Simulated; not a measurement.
How far is this CsAu from the hull?

Theory: DFT PBE, scalar-relativistic, plane waves, PAW. All cells share a 420 eV cutoff and Γ-centred k meshes spaced about 0.3 Å⁻¹ or finer (0.25 for metals, 2π included). No spin polarisation.

The zero of energy is the elements' standard structures at the same level; no fitted shifts are applied.

Temperature and zero-point effects are left out. Spin–orbit coupling, which can matter for Au, is left out.

The competitors are the elements and 1 reference phase of this chemical system (from databases or known types: CsAu), relaxed at the same level; other known phases may be missing.

The candidate was reached from: CaSi type (Cmcm).

```yaml
crystal:
  lattice:
    - [2.55464, -6.45390, 0.00000]
    - [2.55464, 6.45390, 0.00000]
    - [0.00000, 0.00000, 5.10683]
  atoms:
    - { symbol: Cs, position: [0.63983, 0.36017, 0.25000] }
    - { symbol: Cs, position: [0.36017, 0.63983, 0.75000] }
    - { symbol: Au, position: [0.93841, 0.06159, 0.25000] }
    - { symbol: Au, position: [0.06159, 0.93841, 0.75000] }
```

Q: Where does it stand against these competitors?

A: Stable against them. Its formation energy is -0.333 eV/atom. The lowest competing phase at this composition is this:

```csv
phase,space group,source,share of atoms,ΔE_f (eV/atom)
CsAu,Pm-3m (No. 221),COD,1.0000,-0.321
```

The candidate lies 12 meV/atom below this phase. The candidate matches no cell in the subsets of the Crystallography Open Database and the Materials Project at hand. So it is stable against the phases compared, though an unlisted phase or errors of the functional could undo that. Phonons aren't part of this comparison. It has the CrB type.
